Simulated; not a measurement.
## Calculated with an electronic-structure code: YSi$_{2}$Os$_{2}$, vacancy hop by nudged elastic band

Launch command:

```bash
dft run input.yaml --threads 4 --pin off --max-ram 8192MiB --backend cpu --events-out ev --progress --plain --runs-dir out
```

The input file (plane waves):

```yaml
crystal:
  lattice:
    - [0.0, 8.332886, 4.3e-07]
    - [8.332886, 0.0, 4.3e-07]
    - [2.08322175, 2.08322175, -4.88177279]
  atoms:
    - { symbol: Os, position: [0.37473168, 0.12597499, 0.49922702] }
    - { symbol: Os, position: [0.12529943, 0.37914735, 0.49881755] }
    - { symbol: Si, position: [0.19006981, 0.18309721, 0.2485205] }
    - { symbol: Si, position: [0.31342565, 0.30466694, 0.75516006] }
    - { symbol: "Y", position: [-0.00161095, 0.49467389, 0.0091626] }
    - { symbol: Os, position: [0.37121779, 0.62567467, 0.50784359] }
    - { symbol: Os, position: [0.12488107, 0.87734212, 0.49936835] }
    - { symbol: Si, position: [0.19165085, 0.6939743, 0.24076352] }
    - { symbol: Si, position: [0.31138763, 0.81128602, 0.74894946] }
    - { symbol: "Y", position: [0.50012217, 0.00223488, -0.00428115] }
    - { symbol: Os, position: [0.87552996, 0.12285899, 0.50577662] }
    - { symbol: Os, position: [0.62260333, 0.37808907, 0.50055009] }
    - { symbol: Si, position: [0.68585532, 0.18952898, 0.25111273] }
    - { symbol: Si, position: [0.81032664, 0.31767879, 0.7453633] }
    - { symbol: "Y", position: [0.50190867, 0.49920415, -0.00718147] }
    - { symbol: Os, position: [0.8743044, 0.62819393, 0.49842446] }
    - { symbol: Os, position: [0.62532158, 0.87131739, 0.50760453] }
    - { symbol: Si, position: [0.68721693, 0.68618238, 0.25501883] }
    - { symbol: Si, position: [0.81341564, 0.81424745, 0.7574121] }
kpoints:
  mp_grid: { grid: [2, 2, 3] }
magnetization:
  spin_polarized: false
scf:
  occupations: { method: gaussian, width: 0.1 }
hamiltonian:
  pseudopotentials: { kind: paw }
  xc: pbe
basis:
  ecutwfc: 420
neb:
  images: 5
  relax_end_points: true
  climbing: true
  f_tol: 0.1
  max_iterations: 40
  order_check: false
  final_atoms:
    - { symbol: Os, position: [0.37473168, 0.12597499, 0.49922702] }
    - { symbol: Os, position: [0.12529943, 0.37914735, 0.49881755] }
    - { symbol: Si, position: [0.19006981, 0.18309721, 0.2485205] }
    - { symbol: Si, position: [0.31342565, 0.30466694, 0.75516006] }
    - { symbol: "Y", position: [0.00246769, 0.00268584, -0.0026443] }
    - { symbol: Os, position: [0.37121779, 0.62567467, 0.50784359] }
    - { symbol: Os, position: [0.12488107, 0.87734212, 0.49936835] }
    - { symbol: Si, position: [0.19165085, 0.6939743, 0.24076352] }
    - { symbol: Si, position: [0.31138763, 0.81128602, 0.74894946] }
    - { symbol: "Y", position: [0.50012217, 0.00223488, -0.00428115] }
    - { symbol: Os, position: [0.87552996, 0.12285899, 0.50577662] }
    - { symbol: Os, position: [0.62260333, 0.37808907, 0.50055009] }
    - { symbol: Si, position: [0.68585532, 0.18952898, 0.25111273] }
    - { symbol: Si, position: [0.81032664, 0.31767879, 0.7453633] }
    - { symbol: "Y", position: [0.50190867, 0.49920415, -0.00718147] }
    - { symbol: Os, position: [0.8743044, 0.62819393, 0.49842446] }
    - { symbol: Os, position: [0.62532158, 0.87131739, 0.50760453] }
    - { symbol: Si, position: [0.68721693, 0.68618238, 0.25501883] }
    - { symbol: Si, position: [0.81341564, 0.81424745, 0.7574121] }
```

Origin of the cell: a database entry, scaled a little.

The cell is 2×2×1 cells of YSi2Os2 with one Y taken out; atom 5 (Y) hops into the empty site, 4.12 Å away before the end points are relaxed. All atoms were shaken by about 0.02 Å first.

Output (shortened):

```
Warning: neb: disabling space-group detection — the band's intermediate images generally break the endpoint symmetry, so no spatial operation reduces the k-mesh or symmetrises the density, ex […]
Pseudopotentials: kind: paw
Pseudopotential: Os, paw, valence charge 16, recommended cutoff 420 eV (normal), Os.paw
Pseudopotential: Si, paw, valence charge 4, recommended cutoff 420 eV (normal), Si.paw
Pseudopotential: Y, paw, valence charge 11, recommended cutoff 420 eV (normal), Y.paw
Functional definition: PBE
  exchange = pbe_x(kappa = kappa, mu = beta*pi^2/3)
  correlation = pbe_c(beta = beta)
parallel-image band execution: 4 concurrent image workers
NEB image 0
Crystal: 19 atoms, lattice volume = 338.976 Å³
Basis set: ecut = 420 eV, 6595 PW (Γ), exchange–correlation on 120×120×80 points (8 copies of the dense FFT grid, shifted against one another)
[… 9 lines left out …]
Initial density: superposition of atomic densities (neutral atoms: chi_scale 0, normalization atom), corrected by the library's trained network
Functional: x = pbe(κ = 0.804, μ = 0.219515), c = pbe(β = 0.066725)
SCF iter   1: F=—  HF=-107718.242916 eV  Δρ=5.29e-3  dr2=1.59e-1  defer=1
SCF iter   2: F=—  HF=-107718.250927 eV  Δρ=4.43e-3  dr2=1.89e-1  defer=3
SCF iter   3: F=—  HF=-107718.228791 eV  Δρ=1.13e-3  dr2=1.24e-2  defer=3
[… 2 lines left out …]
SCF iter   6: F=—  HF=-107718.227824 eV  Δρ=2.63e-5  dr2=4.25e-6  defer=2
SCF iter   7: F=—  HF=-107718.227825 eV  Δρ=1.07e-5  dr2=6.02e-7  defer=2
SCF iter   8: F=-107718.227825 eV  HF=-107718.227825 eV  Δρ=3.64e-6  dr2=8.76e-8
NEB iter   1: max|band force component| = 4.028e0 eV/Å  barrier→ = 6.5823 eV  barrier← = 6.5823 eV  Δτ_max = 0.1899 Å  (61 SCF iters)
NEB iter   2: max|band force component| = 4.346e-1 eV/Å  barrier→ = 4.5475 eV  barrier← = 4.5474 eV  CI = image 3  Δτ_max = 0.0396 Å  (47 SCF iters)
NEB iter   3: max|band force component| = 1.131e-1 eV/Å  barrier→ = 4.4842 eV  barrier← = 4.4841 eV  CI = image 3  Δτ_max = 0.0225 Å  (40 SCF iters)
NEB iter   4: max|band force component| = 4.516e-2 eV/Å  barrier→ = 4.4768 eV  barrier← = 4.4767 eV  CI = image 3  Δτ_max = 0.0000 Å  (35 SCF iters)
--- NEB band (7 images, 4 band iterations, 183 SCF iterations, 76 more in tests of the images' electronic states and relaxations of end points) ---
  forward barrier  = 4.476774 eV
  backward barrier = 4.476715 eV
  lagrangian_above_aufbau_ev (what the smearing adds, to first order; not taken off the barriers): saddle image -0.016260 eV, end points -0.014794 and -0.014757 eV
  climbing image's point = of an order that was not read
  energies are F+E_penalty+E_count in eV, relative to image 0
  image     s (Å)  Δ vs image 0  max|band force component| (eV/Å)
      0    0.0000      0.000000                                 —
      1    0.7094      0.960531                          2.936e-2
      2    1.4188      3.202212                          4.112e-2
  *   3    2.1282      4.476774                          4.516e-2
      4    2.8378      3.201589                          4.118e-2
      5    3.5474      0.959541                          2.944e-2
      6    4.2570      0.000059                                 —
```

The converged band:

```tsv
image	path over all atoms (Å)	ΔF (eV)	Y x	y	z (Å)
0	0.00	0.000	4.17	0.00	0.00
1	0.71	0.961	3.49	-0.02	0.00
2	1.42	3.202	2.80	-0.01	0.00
3	2.13	4.477	2.09	0.00	0.00
4	2.84	3.202	1.37	0.01	-0.01
5	3.55	0.960	0.68	0.02	-0.01
6	4.26	0.000	0.01	0.00	0.00
```

Highest image (3), forces in eV/Å:

```xyz
19
Lattice="0.000 8.333 0.000 8.333 0.000 0.000 2.083 2.083 -4.882" Properties=species:S:1:pos:R:3:forces:R:3 pbc="T T T" image=3
Os    2.075    4.158   -2.586    0.003   -0.003    0.020
Os    4.194    2.079   -2.294    0.014    0.002   -0.045
Si    2.035    2.235   -1.389   -0.019   -0.018   -0.029
Si    4.223    4.333   -3.518    0.007    0.007    0.021
Y     2.089    0.001   -0.003    0.000    0.000    0.000
Os    6.281    4.157   -2.408   -0.044   -0.017   -0.006
Os    8.312    2.099   -2.490    0.023    0.004    0.020
Si    6.315    2.058   -1.221    0.002    0.007    0.000
Si    8.299    4.162   -3.691    0.001   -0.004    0.000
Y    -0.021    4.169   -0.017   -0.008   -0.010    0.003
Os    2.066    8.339   -2.593   -0.014   -0.002    0.045
Os    4.185    6.260   -2.302   -0.003    0.003   -0.020
Si    2.038    6.085   -1.370   -0.007   -0.007   -0.021
Si    4.226    8.184   -3.499    0.018    0.017    0.028
Y     4.199    4.166    0.011    0.008    0.010   -0.003
Os    6.281    8.319   -2.397   -0.024   -0.004   -0.020
Os    8.312    6.261   -2.480    0.044    0.017    0.006
Si    6.294    6.256   -1.197   -0.001    0.005    0.000
Si    8.278    8.360   -3.666   -0.002   -0.007   -0.001
```

Barrier of this path: 4.48 eV forwards, 4.48 eV backwards, after 4 band iterations.

Caveats: no moments, though an odd count or open d shells may carry them; no spin-orbit coupling, though heavy elements are present; the k mesh is coarse if the cell is a metal; a small cell with a neutral vacancy and no spin, whose shape can make like sites unlike; the cell is held at a rescaled volume, and strain moves barriers; the hop was drawn among near neighbours and need not be the easiest path; few images and a loose tolerance, and neither the top nor the ends were tested for their order.

It ran for 6.4 min on 4 threads of Arm Neoverse V1, with other jobs on the host, peak memory 2.4 GiB, from the program's own first density.
